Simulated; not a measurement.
Each is relaxed and computed with DFT-PBEsol with PAW potentials. Which is the only one that comes out as a metal at this level?
A) Ga2AsP, R3m (Ga on 3a, Ga on 3a, P on 3a, As on 3a)
B) Zn3InGaO6, R3m (Pearson symbol hR11)
C) InGaP2, R3m (In on 3a, Ga on 3a, P on 3a, P on 3a)
D) InGaAs2, R3m (In on 3a, Ga on 3a, As on 3a, As on 3a)

D, InGaAs2, R3m (In on 3a, Ga on 3a, As on 3a, As on 3a). InGaAs2: metal (PBEsol underestimates gaps and closes this one; real (In,Ga)As alloys are semiconductors); Ga2AsP: gap 0.96 eV (direct); Zn3InGaO6: gap 1.00 eV (direct); InGaP2: gap 0.66 eV (direct). Standing as an ambient phase not checked: InGaAs2, R3m (In on 3a, Ga on 3a, As on 3a, As on 3a); Ga2AsP, R3m (Ga on 3a, Ga on 3a, P on 3a, As on 3a); Zn3InGaO6, R3m (Pearson symbol hR11); InGaP2, R3m (In on 3a, Ga on 3a, P on 3a, P on 3a). Perhaps ordered models of mixed-site phases: InGaAs2, R3m (In on 3a, Ga on 3a, As on 3a, As on 3a); Ga2AsP, R3m (Ga on 3a, Ga on 3a, P on 3a, As on 3a); InGaP2, R3m (In on 3a, Ga on 3a, P on 3a, P on 3a). All cells were relaxed under the symmetry of their starts (and spin orders); stability against distortions was not tested throughout. Scalar-relativistic: spin–orbit coupling is off unless named, which matters more the heavier the elements.

Potentials: the later of the program's two PAW sets.
